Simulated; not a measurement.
**Polymorphs of BaBr3**

Computed with an electronic-structure code, DFT PBE, scalar-relativistic, plane waves, PAW. Settings: cutoff 420 eV, Γ-centred meshes spaced at most about 0.3 Å⁻¹, and about 0.25 Å⁻¹ or finer for metals (2π included), Gaussian smearing. No spin polarisation.

Energies over the elements count from the elements' standard structures at the same level, with no fitted energy shifts. The references include crystalline Br.

Temperature and zero-point effects are left out. Only the structures computed here compete, so a lower one can exist. In P4/mmm, Fm-3m, Im-3m an odd number of electrons in the primitive cell allows no gap without spin; a larger cell or a magnetic state could open one. A magnetic state wasn't ruled out in cells without spin, among them P6_3/mmc, P4/mmm, Fm-3m, Im-3m. The reference form of Br is held partly by dispersion forces, which this level lacks.

Invented guesses and database cells were relaxed alike, and ends that match in structure were merged. ΔE counts from the first row. Coordination counts Br atoms around Ba (those within 1.25 times the shortest such distance or 1.15 times the sum of covalent radii; a plus sign parts nearer from farther groups). The ends were matched against large subsets of the Crystallography Open Database and the Materials Project, so a missing match doesn't prove that a structure is unreported.

```tsv
#	reached from	type and space group	atoms	Å³/atom	coordination	ΔE (meV/atom)	gap on mesh (eV)	in databases
1	a Materials Project cell	P6_3/mmc (No. 194)	8	31.8	Ba 12	0	0.00	Materials Project
2	Cu3Pd type (P4/mmm)	P4/mmm (No. 123)	4	31.7	Ba 12	37	0.00	no match
3	K3Sb type (Fm-3m)	BiF3 (D0_3), Fm-3m (No. 225)	4	32.5	Ba 8+6	55	0.00	no match
4	random cell	Im-3m (No. 229)	4	37.7	Ba 6	90	0.00	no match
```

The lowest: Space group P6_3/mmc (No. 194), hexagonal, a = 6.873 Å, c = 6.218 Å. Around Ba lie 6 Br at 3.44 Å and 6 Br at 3.65 Å; Br has 2 Br at 3.33 Å, 2 Ba at 3.44 Å, 6 Br at 3.55–3.72 Å and 2 Ba at 3.65 Å. Its energy over the elements is −1.45 eV/atom. Whether it is stable depends on the other phases of the system, which aren't compared here. Materials Project cells can be hypothetical, and an observed structure of this formula, if there is one, may be missing.

```
Ba Br
1.0
     6.87256    0.00000    0.00000
    -3.43628    5.95181    0.00000
     0.00000    0.00000    6.21769
Ba Br
2 6
Direct
  0.66667 0.33333 0.25000
  0.33333 0.66667 0.75000
  0.34399 0.17199 0.75000
  0.82801 0.17199 0.75000
  0.82801 0.65601 0.75000
  0.65601 0.82801 0.25000
  0.17199 0.82801 0.25000
  0.17199 0.34399 0.25000
```

The second: Space group P4/mmm (No. 123), tetragonal, a = 5.130 Å, c = 4.813 Å. Ba has 12 Br at 3.52–3.63 Å; Br on a site of symmetry mmm is surrounded by 4 Ba at 3.52 Å and 8 Br at 3.52–3.63 Å; Br on a site of symmetry 4/mmm is surrounded by 8 Br at 3.52 Å and 4 Ba at 3.63 Å. Counting Br atoms around Ba, the first and the second both have Ba 12. Cells relaxed within their symmetry can be saddle points. Some types were kept out of the candidates beforehand, so the set may lack a known form.
